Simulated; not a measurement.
Input, command and steps of a relaxation.

```yaml
crystal:
  lattice:
    - [4.3510525908, -0.0045771268, -0.0251741971]
    - [-0.0045771268, 4.5251629026, -0.0393094415]
    - [-0.0708993564, -0.1107091555, 12.9011552648]
  atoms:
    - { symbol: Mg, position: [0.499962116, 0.0032981389, 0.6131973752] }
    - { symbol: Mg, position: [0.0076926862, 0.511608112, 0.3872164551] }
    - { symbol: Mg, position: [0.5079979869, -0.0014797056, 0.128955734] }
    - { symbol: Mg, position: [-0.0108125474, 0.4860720484, 0.8696603479] }
    - { symbol: Te, position: [0.4980500868, 0.5030307223, 0.260053584] }
    - { symbol: Te, position: [0.0005504326, -0.0034585889, -0.0031326081] }
    - { symbol: Te, position: [0.5067121584, 0.5014284507, 0.7405517318] }
    - { symbol: Se, position: [-0.0101551481, -0.0004991778, 0.5034973801] }
basis:
  ecutwfc: 420
kpoints:
  mp_grid: { grid: [6, 6, 2] }
hamiltonian:
  xc: pbesol
scf:
  occupations: { method: gaussian, width: 0.02 }
output:
  forces: true
  stress: true
  eigenvalues: true
relax:
  adjacent_minimum: "off"
  f_tol: 0.02
  max_steps: 40
  cell: { stress_tol: 0.1 }
```

```bash
dft run input.yaml --threads 1 --pin off --max-ram 2560MiB --backend cpu --events-out ev --progress --plain --runs-dir out
```

All numbers below come from DFT PBEsol, scalar-relativistic, plane waves, PAW.

Of 5 frames 5 are shown, positions in Å and forces in eV/Å; the SCF threshold varies from step to step. Steps run on the plane waves of an earlier cell, with a Pulay correction in the pressure. The basis is chosen afresh for the last frame, the zero of the energies, and can be on the way; energy and pressure step there, also at an unchanged geometry.

```xyz
8
Lattice="4.3511 -0.0046 -0.0252 -0.0046 4.5252 -0.0393 -0.0709 -0.1107 12.9012" Properties=species:S:1:pos:R:3:forces:R:3 pbc="T T T" step=1 free_energy_over_end_meV_per_atom=15.59 pressure_GPa=-0.20
Mg    2.1319   -0.0553    7.8982   -0.1230   -0.1150   -0.0100
Mg    0.0037    2.2722    4.9752   -0.1760   -0.1550    0.5860
Mg    2.2012   -0.0233    1.6509   -0.0760   -0.0090    0.1590
Mg   -0.1109    2.1033   11.2008    0.4270    0.0820    0.1710
Te    2.1463    2.2452    3.3227    0.1310    0.0030   -0.3640
Te    0.0026   -0.0153   -0.0403    0.0540   -0.0730    0.0190
Te    2.1499    2.1847    9.5215   -0.4590    0.1040   -0.1980
Se   -0.0799   -0.0580    6.4960    0.2220    0.1650   -0.3630
8
Lattice="4.4309 -0.0038 -0.0017 -0.0040 4.4404 0.0026 -0.0037 0.0091 12.6879" Properties=species:S:1:pos:R:3:forces:R:3 pbc="T T T" step=2 free_energy_over_end_meV_per_atom=4.27 pressure_GPa=0.25
Mg    2.2342    0.0222    7.6717   -0.0140    0.0810    0.1520
Mg   -0.0053    2.2243    5.0239    0.0210    0.1380   -0.4060
Mg    2.2268   -0.0241    1.6918    0.0320   -0.0010   -0.0750
Mg   -0.0184    2.2159   11.0251   -0.1700   -0.0160    0.0770
Te    2.2150    2.1960    3.3165   -0.0140    0.0280    0.2480
Te    0.0173   -0.0214    0.0277   -0.0510    0.0390   -0.1470
Te    2.1532    2.2607    9.3451    0.2330   -0.1020   -0.0470
Se    0.0179    0.0313    6.3078   -0.0360   -0.1680    0.1970
8
Lattice="4.4629 -0.0002 0.0012 -0.0002 4.4648 0.0013 0.0033 0.0036 12.5474" Properties=species:S:1:pos:R:3:forces:R:3 pbc="T T T" step=3 free_energy_over_end_meV_per_atom=0.11 pressure_GPa=0.20
Mg    2.2350    0.0074    7.6227    0.0000   -0.0010    0.0060
Mg   -0.0024    2.2358    4.9237    0.0040    0.0000    0.0030
Mg    2.2329   -0.0052    1.6445    0.0020    0.0030    0.0290
Mg    0.0018    2.2348   10.9093    0.0010    0.0010   -0.0530
Te    2.2298    2.2278    3.2890    0.0010    0.0020   -0.0150
Te    0.0022   -0.0016    0.0007   -0.0040    0.0000    0.0070
Te    2.2337    2.2394    9.2600    0.0000   -0.0040    0.0200
Se    0.0038    0.0034    6.2713   -0.0050   -0.0010    0.0030
8
Lattice="4.4748 0.0000 -0.0001 0.0000 4.4750 -0.0002 -0.0005 -0.0010 12.5500" Properties=species:S:1:pos:R:3:forces:R:3 pbc="T T T" step=4 free_energy_over_end_meV_per_atom=-0.02 pressure_GPa=0.00
Mg    2.2375    0.0008    7.6249    0.0000   -0.0010   -0.0030
Mg   -0.0015    2.2369    4.9255    0.0020    0.0000   -0.0010
Mg    2.2382   -0.0014    1.6483    0.0000    0.0010   -0.0050
Mg   -0.0004    2.2364   10.9015    0.0000    0.0000    0.0070
Te    2.2363    2.2363    3.2893    0.0000    0.0000    0.0030
Te    0.0007   -0.0001    0.0000   -0.0010    0.0000   -0.0010
Te    2.2371    2.2381    9.2604    0.0000    0.0000   -0.0020
Se    0.0000   -0.0004    6.2748   -0.0010    0.0000    0.0020
8
Lattice="4.4748 0.0000 -0.0001 0.0000 4.4750 -0.0002 -0.0005 -0.0010 12.5500" Properties=species:S:1:pos:R:3:forces:R:3 pbc="T T T" step=5 free_energy_over_end_meV_per_atom=0.00 pressure_GPa=0.00
Mg    2.2375    0.0008    7.6249    0.0000   -0.0010   -0.0030
Mg   -0.0015    2.2369    4.9255    0.0020    0.0000   -0.0010
Mg    2.2382   -0.0014    1.6483    0.0000    0.0010   -0.0050
Mg   -0.0004    2.2364   10.9015    0.0000    0.0000    0.0070
Te    2.2363    2.2363    3.2893    0.0000    0.0000    0.0030
Te    0.0007   -0.0001    0.0000   -0.0010    0.0000   -0.0010
Te    2.2371    2.2381    9.2604    0.0000    0.0000   -0.0020
Se    0.0000   -0.0004    6.2748   -0.0010    0.0000    0.0020
```

The run took 3.3 min on 1 thread of Intel(R) Xeon(R) Platinum 8488C (Sapphire Rapids), with other jobs on the host, peak memory 0.8 GiB.